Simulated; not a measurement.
Ta₂O₅ in space group Pmmm (No. 47; Pearson symbol oP7) at seven volumes, plane-wave PAW PBEsol, shape and atoms relaxed at each. One row is withheld.

| V (Å³/atom) | P (GPa) |
|---|---|
| 11.836 | 24.35 |
| 12.226 | 14.83 |
| 12.616 | 6.78 |
| 13.006 | 0.00 |
| 13.396 | -5.72 |
| 13.787 | -10.51 |
| 14.177 | ? |

**Question.** Fit the shown pressures and predict the withheld one.

**Answer.** P = (3/2)B₀(x^(7/2) − x^(5/2))[1 + (3/4)(B′ − 4)(x − 1)] with x = (V₀/V)^(2/3). Least squares on the six rows gives V₀ = 13.006 Å³/atom, B₀ = 207 GPa, B′ = 4.69. At V = 14.177, x = 0.9441 and P = -14.59 GPa. The run itself gave -14.51 GPa.

The first step of the workflow began from a Materials Project structure, measured or hypothetical; the Crystallography Open Database copy checked does not list it. COD files the formula under space group No. 49, so this cell is another polymorph or a model. Whether it is the stable phase at ambient conditions was not checked. The PBEsol relaxation kept the symmetry of its start. At this level the phase is dynamically unstable (imaginary phonons). No spin polarisation was allowed. Scalar-relativistic: spin–orbit coupling is off unless named, which matters more the heavier the elements.

Potentials: the earlier of the program's two PAW sets. The files were generated under PBE; for other functionals the program regenerates the frozen cores, and for LDA and PBEsol the local potential too.
